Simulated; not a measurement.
# Piezoelectric films for micro-actuators and harvesters

A film clamped on a beam works by its effective transverse coefficient e₃₁,f, which adds the part that comes from the free strain along the normal.

ZnO serves as the reference. c-oriented films; the sign of axis 3 is chosen so that e₃₃ is positive. Field 50 V/μm.

Data:

Levels of theory: e₃₁, e₃₃, C₁₃, C₃₃: PBE, relaxed-ion tensors by finite strain, axis 3 along c; ε₃₃: PBE, linear response at fixed cell. The D3 dispersion term is added in values of the rows MoS2.

The figures follow from the printed values by these rules: e₃₁,f = e₃₁ − e₃₃ C₁₃/C₃₃; d₃₃,f = e₃₃/C₃₃; stress = |e₃₁,f| × field; figure = e₃₁,f²/(ε₀ε₃₃) = e₃₁,f²/(0.008854 ε₃₃) in GPa.

```
crystal                    e₃₁ (C/m²)  e₃₃ (C/m²)  C₁₃ (GPa)  C₃₃ (GPa)  ε₃₃ (static)  e₃₁,f (C/m²)  d₃₃,f (pm/V)  film stress (MPa)  harvesting figure (GPa)
-------------------------  ----------  ----------  ---------  ---------  ------------  ------------  ------------  -----------------  -----------------------
4H-GaN                          −0.23        0.41         78        361          11.3        −0.319           1.1                 16                      1.0
ZnO (wurtzite), reference       −0.56        1.08         92        200          11.6        −1.057           5.4                 53                       11
4H-AlN                          −0.41        0.94         84        396          9.20        −0.609           2.4                 30                      4.6
MoS2 (R3m)                       0.01        0.15         15         56          7.60        −0.030           2.7                1.5                    0.013
AgI (wurtzite)                  −0.10        0.16         20         39          7.51        −0.182           4.1                9.1                     0.50
4H-BN                           −0.45        1.06         67        984          7.14        −0.522           1.1                 26                      4.3
4H-SiC                          −0.05        0.14         52        531          11.0        −0.064          0.26                3.2                    0.042
```

Started from generated or typed cells, with no claim that the phase is known: 4H-GaN; 4H-AlN; 4H-BN. Runs started from generated or typed cells of the structure named: ZnO. Over 15 meV/atom above the lowest phase of their formula at hand: 4H-BN (68 meV/atom, r²SCAN without a dispersion term, against a layered phase; part of the binding between the layers is missing, so this order of the phases is not settled). Spin–orbit coupling is left out unless named.

Worked example:

Arithmetic for MoS2:

1. e₃₁,f = 0.01 − 0.15 × 15/56 = −0.030 C/m²
2. d₃₃,f = 1000 × 0.15/56 = 2.7 pm/V
3. film stress: |−0.030| × 50 = 1.5 MPa
4. harvesting figure: (−0.030)²/(0.008854 × 7.60) = 0.013 GPa

Result:

In order of harvesting figure, highest first: ZnO (11 ×/÷ 1.31), 4H-AlN (4.6 ×/÷ 1.3) ≈ 4H-BN (4.3 ×/÷ 1.32), 4H-GaN (1.0 ×/÷ 1.31), AgI (0.50 ×/÷ 1.32), 4H-SiC (0.042 ×/÷ 1.3), MoS2 (0.013 ×/÷ 1.73). The ×/÷ follows from allowances picked for this note (e₃₁ 12 %, e₃₃ 12 %, C₁₃ 10 %, C₃₃ 10 %, ε₃₃ 12 %, 12 % for the model), carried to first order in the logarithm and added in quadrature; ≈ joins neighbours closer than their two factors, as logarithms, added in quadrature. 0 of the 6 others clearly beat the reference on this figure.

Pareto front for high harvesting figure and high film stress: ZnO (11, 53). The reference is on the front.

The usual expectation is that film stress rises with ε₃₃ (soft polar modes raise the permittivity and the piezoelectric response together, so good actuators are often poor sensors). These rows show that weakly (rank correlation 0.32 over 7 rows); without 4H-BN it is 0.60.

Caveats:

Single-domain 0 K values; domain walls add much in ferroelectric films. Where several phases of a formula are at hand, those over 0.1 eV/atom above the lowest were not drawn (by r²SCAN where it compared them, else by the largest value; a layered or molecular lowest phase counts only with a dispersion term); other phases could lie lower still. Rows were sampled with a lean to familiar crystals, related or not, whatever their agreement with measurement; tables with many equal figures were not kept. Limits of the draw: polar uniaxial crystals, |e₃₃| over 0.1 C/m², ε₃₃ under 300; no unfamiliar magnets, and cubic perovskites only if shown or known to be stable. As a rule kept out of such tables: 4f compounds, open-shell compounds run without a Hubbard term, cells found unstable in the tests at hand, cells close to a higher symmetry, and runs set to a pressure or over 12 % in volume from the crystal's fullest run.
